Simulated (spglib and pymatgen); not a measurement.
**RbH structure problem**

A powder of RbH is cubic.

Simulated powder pattern, Cu Kα, λ = 1.54184 Å (kinematic, ideal powder, no thermal factors, no anomalous dispersion; the 18 strongest lines at most, above 1 %, up to 2θ = 90°):

```json
[
 {"2θ (°)": "25.68", "I/Imax (%)": "100"},
 {"2θ (°)": "29.74", "I/Imax (%)": "56"},
 {"2θ (°)": "42.56", "I/Imax (%)": "41"},
 {"2θ (°)": "50.37", "I/Imax (%)": "46"},
 {"2θ (°)": "52.78", "I/Imax (%)": "14"},
 {"2θ (°)": "61.76", "I/Imax (%)": "6.5"},
 {"2θ (°)": "68.01", "I/Imax (%)": "19"},
 {"2θ (°)": "70.04", "I/Imax (%)": "18"},
 {"2θ (°)": "77.89", "I/Imax (%)": "13"},
 {"2θ (°)": "83.63", "I/Imax (%)": "15"}
]
```

### Question
Assign Miller indices and find the cell.

### Answer
With 1/d² = (h² + k² + l²)/a², the values of sin²θ stand in the ratios 3 : 4 : 8 : 11 : 12 : 16 : 19 : 20 : 24 : 27. Centring F, a = b = c = 6.008 Å, α = β = γ = 90.00°. Lines: 25.68° (111), 29.74° (200), 42.56° (220), 50.37° (311), 52.78° (222), 61.76° (400), 68.01° (331), 70.04° (420), 77.89° (422), 83.63° (511)+(333). The structure behind the pattern has space group Fm-3m (No. 225); the lines alone need not fix it.

The structure is the DFT-relaxed one (GGA, GGA+U or r2SCAN) of Materials Project entry mp-24721. (spglib and pymatgen; tolerance 0.01 Å.)
